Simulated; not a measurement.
Relaxed-ion elastic tensor of TiN (rock salt, Fm-3m) in GPa (Voigt order), plane-wave PAW LDA; density 5.66 g/cm³, 9.07 Å³ per atom.

```
691  135  135  0.0  0.0  0.0
135  691  135  0.0  0.0  0.0
135  135  691  0.0  0.0  0.0
0.0  0.0  0.0  178  0.0  0.0
0.0  0.0  0.0  0.0  178  0.0
0.0  0.0  0.0  0.0  0.0  178
```

Task: Is the crystal mechanically stable?

Result: Yes: the smallest eigenvalue of C is 178 GPa.

Task: Work out the Voigt, Reuss and Hill averages.

Result: K_V = 320, K_R = 320, K_H = 320; G_V = 218, G_R = 208, G_H = 213 GPa.

Task: Give Young's modulus, Poisson's ratio, Pugh's ratio and the universal anisotropy index.

Result: E = 9KG/(3K + G) = 523 GPa; ν = 0.23; K/G = 1.50 (brittle by the Pugh limit of 1.75); A_U = 5G_V/G_R + K_V/K_R − 6 = 0.24.

Task: Estimate the sound speeds and the Debye temperature.

Result: v_l = √((K + 4G/3)/ρ) = 10300 m/s, v_t = √(G/ρ) = 6140 m/s, mean 6790 m/s; Θ = (h/k)(3n/4πV)^(1/3) v_m = 970 K.

Task: Give the Zener ratio and Young's modulus along [100], [110] and [111].

Result: A = 2C44/(C11 − C12) = 0.64; 1/E = S11 − 2(S11 − S12 − S44/2)Γ with Γ = 0, 1/4, 1/3 gives 647, 488, 451 GPa.

Symmetry was held in the LDA relaxation. No spin polarisation was allowed. With an odd number of electrons in the cell and no spin polarisation, the count alone makes it a metal. As this level gives no gap, shear constants depend on the k-mesh and smearing (Fermi–Dirac, 0.1 eV here).

Potentials: the earlier of the program's two PAW sets. The files were generated under PBE; for other functionals the program regenerates the frozen cores, and for LDA and PBEsol the local potential too.
